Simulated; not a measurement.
C:
```cif
data_C6
_chemical_formula_sum 'C6'
_space_group_name_H-M_alt 'P63/mmc'
_space_group_IT_number 194
_space_group_name_Hall '-P 6c 2c'
_cell_length_a 4.43605
_cell_length_b 4.43605
_cell_length_c 2.52196
_cell_angle_alpha 90.000
_cell_angle_beta 90.000
_cell_angle_gamma 120.000
loop_
_atom_site_label
_atom_site_type_symbol
_atom_site_symmetry_multiplicity
_atom_site_Wyckoff_symbol
_atom_site_fract_x
_atom_site_fract_y
_atom_site_fract_z
_atom_site_occupancy
C1 C 6 h 0.10421 0.55210 0.25000 1
```

Relaxed at zero pressure with the unnamed program at the r²SCAN level (PAW).

**Question.** The volume is raised by 6 % and shape and atoms relax at that volume. What pressure results, and how do the axes share the change?

**Answer.** -17.3 GPa; a 2.2 %, b 2.2 %, c 1.5 %; the energy rises by 24 meV/atom.

**Question.** The gap sampled on the k-mesh is 2.44 eV before. And after?

**Answer.** 2.40 eV.

**Question.** Give the new structure.

**Answer.** 
Space group P6₃/mmc (No. 194); a = b = 4.5338 Å, c = 2.5593 Å, α = β = 90.00°, γ = 120.00°

```csv
atom,site,symmetry,x,y,z
C,6h,mm2,0.1051,0.5525,0.2500
```

The phase is kept; no other phase was compared at this pressure.

Space group P6_3/mmc. The start of the workflow was typed in or built on a structure type. This is a hypothetical carbon network with three-membered rings, not graphite, diamond or lonsdaleite. The r²SCAN relaxation kept the symmetry of its start; whether a distortion lowers the energy is not shown.

Potentials: the earlier of the program's two PAW sets. The files were generated under PBE; for other functionals the program regenerates the frozen cores, and for LDA and PBEsol the local potential too.
